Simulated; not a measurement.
Li3In2:
```yaml
crystal:
  lattice:
    - [2.38568, 1.37737, 4.88658]
    - [-2.38568, 1.37737, 4.88658]
    - [0.00000, -2.75474, 4.88658]
  atoms:
    - { symbol: Li, position: [0.59565, 0.59565, 0.59565] }
    - { symbol: Li, position: [0.40435, 0.40435, 0.40435] }
    - { symbol: Li, position: [0.00000, 0.00000, 0.00000] }
    - { symbol: In, position: [0.20841, 0.20841, 0.20841] }
    - { symbol: In, position: [0.79159, 0.79159, 0.79159] }
```

Relaxed with PBE. Special points in fractions of this cell's reciprocal vectors: Γ (0.000, 0.000, 0.000); T (0.500, 0.500, 0.500); H2 (0.780, 0.220, 0.500); H0 (0.500, -0.220, 0.220); L (0.500, 0.000, 0.000); S0 (0.360, -0.360, 0.000); S2 (0.640, 0.000, 0.360); F (0.500, 0.000, 0.500).

Question: List the band energies nearest the Fermi level at these points for plane-wave PAW PBE.

Answer: In eV from the Fermi level; about four levels below and three above (degenerate sets whole), none deeper than 8.9 eV; points with the same levels are listed once.

| k | below | above |
|---|---|---|
| Γ | -7.98 -1.93 -0.83 | 0.66 0.66 1.48 |
| T | -7.52 -4.62 | 0.65 0.65 1.30 1.30 |
| H2 | -5.05 -2.78 -2.42 -0.27 | 1.61 3.80 4.10 |
| L | -6.25 -5.28 -1.64 -0.67 | 0.85 1.06 1.09 |
| S0 | -5.26 -2.89 -1.56 -1.37 | 2.47 2.81 4.31 |
| F | -4.63 -2.55 -1.71 -1.66 | 1.19 4.86 5.44 |

Space group R-3m. The workflow started from a Materials Project entry (that database holds measured and hypothetical structures alike); the Crystallography Open Database files this formula in space group No. 166, but the cells were not matched. Whether it is the stable phase at ambient conditions was not checked. The cell was relaxed with PBE under the symmetry of its start; whether a distortion lowers the energy is not shown. Spin–orbit coupling is left out wherever it is not named.

Potentials: the later of the program's two PAW sets.
